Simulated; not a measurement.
The elements of this relaxed crystal are hidden behind letters.

```
lattice vectors (Å)
   0.0000    3.4556    3.4556
   3.4556    0.0000    3.4556
   3.4556    3.4556    0.0000
fractional positions
X 0.2500 0.2500 0.2500
Z 0.0000 0.0000 0.0000
Q 0.6254 0.6254 0.6254
Q 0.6254 0.6254 0.1239
Q 0.6254 0.1239 0.6254
Q 0.1239 0.6254 0.6254
```

Level of theory: DFT PBE, scalar-relativistic, plane waves, PAW. The final run on the 6-atom cell used 420 eV, a Γ-centred 10×10×10 mesh, 0.10 eV smearing and no spin polarisation.

```
Space group                                 : F-43m (No. 216)
Conventional cell                           : a = 6.911 Å
Volume per atom                             : 13.75 Å³
Density                                     : 7.94 g/cm³
Formation energy                            : −0.41 eV/atom
Gap on the 10×10×10 mesh of the 6-atom cell : 0 eV (a metal)
```

Energies are uncorrected and count from the elements' standard states at the same level.

Question: X is a d-block element of period 4, Z is a p-block element of period 5 and Q is a d-block element of period 4. Which elements are they?

Answer: X = Sc, Z = In, Q = Ni, so the formula is ScInNi4. Density times volume gives a mean mass of 7.94 × 13.75/1.6605 = 65.7 u per atom, and this set has 65.8 u. Around Sc lie 12 Ni at 2.87 Å and 4 In at 2.99 Å; In has 12 Ni at 2.86 Å and 4 Sc at 2.99 Å; around Ni lie 6 Ni at 2.44–2.45 Å, 3 In at 2.86 Å and 3 Sc at 2.87 Å. Other sets within the hints have nearly the same mass, so mass alone doesn't settle it; this one was computed.

Symmetry constrained the relaxation, so the result can be a saddle point.

Wall-clock times with 6 atoms in the input, where recorded: PBE single point, 31 s; PBE cell relaxation (2 runs), 74 to 95 s each. They ran on one thread of Arm Neoverse V2. Launch command: `dft run input.yaml --threads 1 --pin off --max-ram 2560MiB --backend cpu --events-out ev --progress --plain --runs-dir out`. Each time covers all that its run computed. The hosts were shared with other jobs. The program was a development build.
